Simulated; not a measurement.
CrC:
```
CrC
1.0
    0.00000     2.01914     2.01914
    2.01914     0.00000     2.01914
    2.01914     2.01914     0.00000
Cr C
1 1
Cartesian
  2.01914   2.01914   2.01914
  0.00000   0.00000   0.00000
```
The run started spin-polarised and ended ferromagnetic.

Relaxed with PBEsol. Special points in fractions of this cell's reciprocal vectors: Γ (0.000, 0.000, 0.000); X (0.500, 0.000, 0.500); U (0.625, 0.250, 0.625); K (0.375, 0.375, 0.750); L (0.500, 0.500, 0.500); W (0.500, 0.250, 0.750).

Problem. List the band energies nearest the Fermi level at these points for plane-wave PAW PBEsol.

Solution. In eV from the Fermi level; about four levels below and three above (degenerate sets whole), none deeper than 8.9 eV; … stands for higher levels left out; points with the same levels are listed once.

```csv
k,below,above
Γ ↑,-2.08 -2.08 -2.08 -1.09 -1.09,…
X ↑,-4.20 -1.30 -1.30 -0.19,0.45 0.45 …
U ↑,-5.77 -5.65 -3.73 -0.69,0.12 1.06 3.26
L ↑,-5.08 -5.08 -0.05 -0.05,1.52 …
W ↑,-5.44 -5.44 -4.75,0.45 0.47 0.47
Γ ↓,-1.23 -1.23 -1.23 -0.42 -0.42,…
X ↓,-5.68 -3.52 -1.34 -1.34,0.53 1.47 1.47
U ↓,-5.51 -5.50 -3.48 -0.13,1.12 1.94 3.83
L ↓,-8.18 -4.77 -4.77,0.89 0.89 2.33
W ↓,-5.22 -5.22 -4.55,1.14 1.14 1.47
```

Space group Fm-3m (rock salt). The first step of the workflow began from a Materials Project structure, measured or hypothetical; the Crystallography Open Database copy checked does not list it. Its standing as an ambient phase is unchecked. The cell was relaxed with PBEsol under the symmetry of its start; whether a distortion lowers the energy is not shown. The final state is ferromagnetic, chosen from 3 collinear starts compared on coarse meshes (ties went to the first, and starts can fall back to one state), not a proven ground state. Both antiferromagnetic starts lost their moments. The bands belong to a moment of 0.83 μB per cell (17×17×17 k-mesh, 0.05 eV Gaussian smearing); a 14×14×14 mesh at nearly the same volume gave 0.41 μB, so the moment and the splitting between ↑ and ↓ levels are not shown to be converged.

Potentials: the later of the program's two PAW sets.
